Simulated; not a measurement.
PbO:
```
PbO
1.0
    3.98419     0.00000     0.00000
    0.00000     3.98419     0.00000
    0.00000     0.00000     5.11982
Pb O
2 2
Direct
  0.50000   0.00000   0.23142
  0.00000   0.50000   0.76858
  0.50000   0.50000   0.00000
  0.00000   0.00000   0.00000
```

Relaxed with r²SCAN+D4.

Problem. Give charges and volumes of the independent atoms from Bader basins, r²SCAN+D4 in a plane-wave PAW code.

Solution. 

```csv
atom,Bader charge (e),Bader volume (Å³)
Pb1,+1.23,26.5
O3,-1.23,14.1
```

Space group P4/nmm. The cell was relaxed with r²SCAN+D4 under the symmetry of its start; of distortions, only those at the zone centre were tested. Spin–orbit coupling is left out wherever it is not named.

Potentials: the later of the program's two PAW sets.
